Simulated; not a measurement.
Several inputs for RbSb₄F₁₃

Cell: an entry of the Crystallography Open Database (COD) whose atoms were relaxed with PBE, the cell held.

Space group I4/m (No. 87); a = 9.6350, c = 6.5630 Å.

| site | Wyckoff | site symmetry | x | y | z |
| --- | --- | --- | --- | --- | --- |
| Rb | 2b | 4/m.. | 0.0000 | 0.0000 | 0.5000 |
| Sb | 8h | m.. | 0.2771 | 0.9937 | 0.0000 |
| F6 | 2a | 4/m.. | 0.0000 | 0.0000 | 0.0000 |
| F7 | 8h | m.. | 0.3766 | 0.9386 | 0.5000 |
| F11 | 16i | 1 | 0.1126 | 0.7918 | 0.7780 |

One atom of each set is listed; the run and its k-mesh use a cell of 18 atoms with edges of 7.56, 7.56, 7.56 Å.

Reference run. Computed with an electronic-structure code: DFT, PBE, plane waves and PAW, scalar-relativistic, 420 eV cutoff, Γ-centred 4×4×4 k-points, Fermi–Dirac smearing 0.02 eV.

It gives V_zz (10²¹ V/m²) Sb -31.7 (η 0.15), F11 11.69 (η 0.26), Rb -2.19 (η 0.00), among others. Each of these runs changes the input as listed (caps on SCF iterations aside):

A. scf.occupations.method: fermi_dirac → methfessel_paxton; scf.occupations.width: 0.02 → 0.15; hamiltonian.dispersion: not typed → d3bjatm
B. total_charge: not typed → 4

**Question.** How does each run end, and how far do the gradients move?

**Answer.** 

```csv
run,Sb V_zz (η),F11 V_zz (η),Rb V_zz (η),"largest change of a gradient tensor, all atoms",note
A,-31.7 (0.15),11.69 (0.26),-2.19 (0.00),0.00,converged
B,-11.36 (0.43),17.54 (0.45),-0.74 (0.00),20,converged; cell charge +4 on a uniform background; no gap left
```

Run B moves them most, on Sb (V_zz from -31.7 to -11.36); against its own size the tensor moves most on F7 among sites above 0.3 (by 9.11, V_zz from 10.60 to 19.38). Run B holds a charge that the system can't hold, so its numbers aren't properties of the crystal.

On the reference run: Without spin–orbit coupling (the program notes it for Rb and Sb) the gradients can shift by some per cent, and by up to a factor of two, as the program warns. With these PAW files V_zz is typically within 2 to 3 % of all-electron values, but misses above 10 % occur on Sb.

Time and hardware: 3 timed runs behind this (inputs of 18 atoms) took 41 s to 3.1 min of wall time each, on one thread of Arm Neoverse V2. Launch command: `dft run input.yaml --threads 1 --pin off --max-ram 3072MiB --backend cpu --events-out ev --progress --plain --runs-dir out`. The hosts were shared, so the times are rough. The program was a development build.
